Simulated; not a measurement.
## Mg₂Sc₂H₄C₃, two films stacked

```
Mg C Sc H
1.0
     3.35005   -0.00973   -0.00044
     0.05568   -3.36880   -0.00561
    -0.00133    0.01697   10.25275
Mg C Sc H
2 3 2 4
Direct
  0.49552 0.49704 0.39159
  0.01205 0.98637 0.21446
  0.95467 0.98803 0.40232
  0.51315 0.48686 0.17821
  0.33113 0.31785 0.05507
  0.80430 0.31519 0.56141
  0.23924 0.76856 0.82886
  0.79129 0.75064 0.69215
  0.28969 0.28474 0.93076
  0.27981 0.31518 0.69466
  0.77929 0.80371 0.93220
```

Method: PBE, no spin polarisation; PAW, plane waves to 420 eV, 5×5×2 (shifted by 0.5, 0, 0.5 steps) mesh, gaussian occupations (width 0.2829 eV), atoms fixed.

**Forces.** The largest is on C4: 7.90 eV/Å, components (-3.00, 2.82, -6.74). It makes 2° with the line to a nearest neighbour, C5 at 1.52 Å, pointing towards it.
**Electronic structure.** It is a metal, with about 3 states/eV a cell as the mean within 0.25 eV of the Fermi level, mostly Sc d (47 %) and C p (34 %).
**Formation energy.** 0.51 eV an atom against the elements' usual phases (free molecules for gases, crystals otherwise, with no correction for O₂ or N₂), so at this geometry it isn't bound against them. Relaxing would lower it.
**Stress.** The pressure is 3.0 GPa (compression positive), so with the atoms held at these fractions the cell would first expand; the forces are large, so a full relaxation may end otherwise. The principal stresses -9.3, 5.7, 12.6 GPa differ, so its shape would change too.

Origin: two films stacked, so it need not be a known compound. Caveats: the k mesh is coarse if the cell is a metal; atoms or cell far from equilibrium; wide smearing.

The run behind this (11 atoms in its input) took 52 s (wall time) on 2 threads (processor not recorded). The program was a development build.
